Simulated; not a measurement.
AlPd (CsCl type), relaxed with PBEsol (plane waves, PAW): a = 3.042 Å, b = 3.042 Å, c = 3.042 Å, α = 90.00°, β = 90.00°, γ = 90.00°.

```
Item                  Value
--------------------  -----
ΔH_f (eV/atom)        -0.89
B₀ by P(V) fit (GPa)    170
K_Hill (GPa)            171
G_Hill (GPa)           56.7
Θ_D (K)                 372
```

Question: The same phase is relaxed and computed with r²SCAN in the same code. What are the cell and these values now?

Answer: a = b = c = 3.051 Å, α = β = γ = 90.00°.

- ΔH_f (eV/atom): -0.90
- B₀ by P(V) fit (GPa): 170
- K_Hill (GPa): 171
- G_Hill (GPa): 59.9
- Θ_D (K): 383

Built on a structure type that need not be the filed one of that space group: AlPd, CsCl type. Standing as an ambient phase not checked: AlPd, CsCl type. All cells were relaxed under the symmetry of their starts (and spin orders); stability against distortions was not tested throughout. Rows with no word on spin ran without spin polarisation. Spin–orbit coupling is left out wherever it is not named.

Potentials: the later of the program's two PAW sets.

The program is a plane-wave DFT code.

Formation energies count from the lowest solids of the elements computed at the same level, not from gases.
